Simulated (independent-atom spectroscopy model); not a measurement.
# X-ray reflectivity of Nb₂O₅ / Si

Simulated: specular X-ray reflectivity by Parratt recursion with Névot-Croce roughness and Henke factors; no beam divergence or background; θ is the grazing angle of incidence, not 2θ. Photon energy 8047.8 eV; layers from the top.

```
layer  density (g/cm³)  thickness (nm)  roughness of its top (nm)
Nb₂O₅             4.32            2.39                       0.76
   Si             2.33       substrate                        0.8
```

| θ (°) | log₁₀ R |
| --- | --- |
| 0.1 | -0.01 |
| 0.15 | -0.02 |
| 0.2 | -0.05 |
| 0.25 | -0.74 |
| 0.3 | -1.20 |
| 0.35 | -1.49 |
| 0.4 | -1.72 |
| 0.45 | -1.92 |
| 0.5 | -2.09 |
| 0.55 | -2.24 |
| 0.6 | -2.39 |
| 0.65 | -2.54 |
| 0.7 | -2.68 |
| 0.75 | -2.82 |
| 0.8 | -2.95 |
| 0.85 | -3.09 |
| 0.9 | -3.23 |
| 0.95 | -3.38 |
| 1 | -3.52 |
| 1.05 | -3.67 |
| 1.1 | -3.82 |
| 1.15 | -3.98 |
| 1.2 | -4.14 |
| 1.25 | -4.30 |
| 1.3 | -4.47 |
| 1.35 | -4.64 |
| 1.4 | -4.82 |
| 1.45 | -5.01 |
| 1.5 | -5.20 |
| 1.55 | -5.39 |
| 1.6 | -5.58 |
| 1.65 | -5.78 |
| 1.7 | -5.97 |
| 1.75 | -6.16 |
| 1.8 | -6.33 |
| 1.85 | -6.48 |
| 1.9 | -6.62 |
| 1.95 | -6.74 |
| 2 | -6.85 |
| 2.05 | -6.95 |

The reflectivity stays below one half from 0.25° on. Away from its ends the grid shows no minima deeper than 0.02 in log₁₀ R, and log₁₀ R is -7.0 at 2.05°.
